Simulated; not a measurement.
Monolayer Ta$_{2}$C (1T M2X-type, P-3m1 in the vacuum cell, 3 atoms) under equal strain ε along x and y, atoms relaxed, r²SCAN+D4 (plane waves, PAW). Strained cells keep size and symmetry, so buckling is not allowed; words on stability below refer to the unstrained layer.

```
ε (%)  tension xx (N/m)
-----  ----------------
-4               -15.53
-2                -7.17
0                  0.00
2                  5.83
4                     ?
```

Fit the shown tensions and predict the withheld one.

A parabola gives σ = -0.02 + 324.6ε + (-1581)ε² N/m, whose slope estimates C11 + C12. At ε = 0.04 that is 10.43 N/m. The run itself gave 9.86 N/m.

The layer was typed in or built on a layer type; whether it exists free-standing was not checked. The r²SCAN+D4 relaxation kept the symmetry of its start; whether a distortion lowers the energy is not shown. The workflow began spin-polarised and lost its moments. Spin–orbit coupling is left out wherever it is not named.

Potentials: the later of the program's two PAW sets.
